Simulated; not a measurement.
# ThP, relaxed from a CuPt-type start to space group Fm-3m (read at 0.02 Å)

**The experiment.** The Crystallography Open Database holds a cell as deposited of cubic ThP (space group Fm-3m), temperature not stated (1971): a = 5.832 Å, 24.80 Å³/atom.

Method: PBEsol, scalar-relativistic; no spin polarisation; PAW, 420 eV, Γ-centred 10×10×10 mesh, 0.05 eV Gaussian smearing. The datasets are the program's generated set soft_2.

```
Th P
1.0
     2.05003    1.18358    3.35230
    -2.05003    1.18358    3.35230
     0.00000   -2.36717    3.35230
Th P
1 1
Cartesian
  0.0000 0.0000 5.0284
  0.0000 0.0000 0.0000
```

The start was a prototype's sites filled with these elements; the Crystallography Open Database holds the compound in this structure.

The cell above was scaled in volume, and shape and atoms were relaxed at each volume within its symmetry. Energies are counted from the cell above.

Cell and atoms are those of this level's equilibrium.

```
V (Å³/atom)  ΔE (meV/atom)  P from the stress (GPa)
     23.426          15.74                     5.37
     23.914           3.79                     2.54
     24.402           0.00                     0.00
     24.890           3.57                    -2.29
     25.378          13.75                    -4.36
```

Problem. Do the energies and the pressures agree? Compare −ΔE/ΔV between neighbouring points (1 meV/Å³ = 0.1602 GPa) with the mean of their pressures.

Solution. 
| interval (Å³/atom) | −ΔE/ΔV (GPa) | mean P (GPa) |
| --- | --- | --- |
| 23.43 to 23.91 | 3.9 | 4.0 |
| 23.91 to 24.40 | 1.2 | 1.3 |
| 24.40 to 24.89 | -1.2 | -1.1 |
| 24.89 to 25.38 | -3.3 | -3.3 |
They differ by 0.03 GPa at most.

Problem. What do the two routes give for V0, B0 and B0′?

Solution. A third-order Birch–Murnaghan fit of the energies: V0 = 24.40 Å³/atom, B0 = 121 GPa, B0′ = 4.2. A polynomial of P in ln V, with B = −dP/d ln V at P = 0: V0 = 24.40 Å³/atom, B0 = 121 GPa, B0′ = 4.2.

B0·V0 = 120.6 GPa × 24.40 Å³ = 18.37 eV/atom sets the scale: near the minimum ΔE ≈ ½ B0 V0 x², with x = V/V0 − 1, and a pressure of 1.2 GPa squeezes the volume by about 1 %. At the ends of the curve: x = −4.0 % predicts 14.7 meV/atom and the run gives 15.7; x = +4.0 % predicts 14.7 meV/atom and the run gives 13.8. The curve is steeper than the parabola on the compressed side and flatter on the expanded side: the bulk modulus rises with pressure.

**Comparison.** The computed cell (5.801 Å, 24.40 Å³/atom) differs from the database's by −1.6 % in volume, about −0.5 % in length. PBEsol was built to cure PBE's overestimate of volumes, and the static lattice lacks thermal expansion. Spin–orbit coupling, left out, also moves the volume of such heavy elements' compounds.

These numbers lack spin–orbit coupling. The cell is a metal with an odd number of electrons, and spin polarisation wasn't tried.

Wall-clock times with 2 atoms in the input, where recorded: PBEsol fixed-volume relaxation (4 runs), 3 to 3.3 s each; PBEsol single point, 5.3 s. They ran on 4 threads of Arm Neoverse V1. Launch command: `dft run input.yaml --threads 4 --pin off --max-ram 4096MiB --backend cpu --events-out ev --progress --plain --runs-dir out`. Each time covers all that its run computed. The hosts were shared, and the program was a development build.
